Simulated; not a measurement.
A model phase of CaO is cubic.

Simulated powder pattern, Mo Kα, λ = 0.71073 Å (kinematic, ideal powder, no thermal factors, no anomalous dispersion; the 18 strongest lines at most, above 1 %, up to 2θ = 45°):

| 2θ (°) | I/Imax (%) |
|---|---|
| 13.48 | 100 |
| 15.58 | 16 |
| 22.10 | 58 |
| 25.98 | 41 |
| 27.16 | 4.6 |
| 31.46 | 8.2 |
| 34.36 | 15 |
| 35.29 | 6.1 |
| 38.78 | 15 |
| 41.24 | 10 |

Q: Assign Miller indices and find the cell.

A: With 1/d² = (h² + k² + l²)/a², the values of sin²θ stand in the ratios 3 : 4 : 8 : 11 : 12 : 16 : 19 : 20 : 24 : 27. Centring F, a = 5.2435 Å, b = 5.2435 Å, c = 5.2435 Å, α = 90.00°, β = 90.00°, γ = 90.00°. Lines: 13.48° (111), 15.58° (200), 22.10° (220), 25.98° (311), 27.16° (222), 31.46° (400), 34.36° (331), 35.29° (420), 38.78° (422), 41.24° (511)+(333). The structure behind the pattern has space group F-43m (No. 216); the lines alone need not fix it.

The structure was relaxed: PBE, not spin-polarised, no dispersion term. These elements were put into this structure type; it need not be a real phase. Analysis: spglib and pymatgen, 0.01 Å.
